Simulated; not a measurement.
Sc₂NS₂:
```yaml
crystal:
  lattice:
    - [3.33204, 0.00000, 0.00000]
    - [-1.66602, 2.88563, 0.00000]
    - [0.00000, 0.00000, 38.00000]
  atoms:
    - { symbol: S, position: [0.33333, 0.66667, 0.42266] }
    - { symbol: Sc, position: [0.66667, 0.33333, 0.46641] }
    - { symbol: N, position: [0.00000, 0.00000, 0.50000] }
    - { symbol: Sc, position: [0.33333, 0.66667, 0.53359] }
    - { symbol: S, position: [0.66667, 0.33333, 0.57734] }
```
Free-standing layer in the xy plane with vacuum along z and no interaction between images.

Relaxed with PBE.

Task: All from PBE (plane waves, PAW), unless another level is named. Give the highest zone-centre frequency.

Result: 464 cm^-1.

Task: What about the dynamical stability at Γ?

Result: no clearly imaginary mode.

Space group P-3m1 (M2XT2 MXene (fcc sites)-type). The layer was typed in or built on a layer type; whether it exists free-standing was not checked. Symmetry was held in the PBE relaxation. The workflow began spin-polarised and lost its moments. As this level gives no gap, phonon frequencies hold no LO–TO term and depend on the k-mesh and smearing (Fermi–Dirac, 0.1 eV here).

Potentials: the later of the program's two PAW sets.
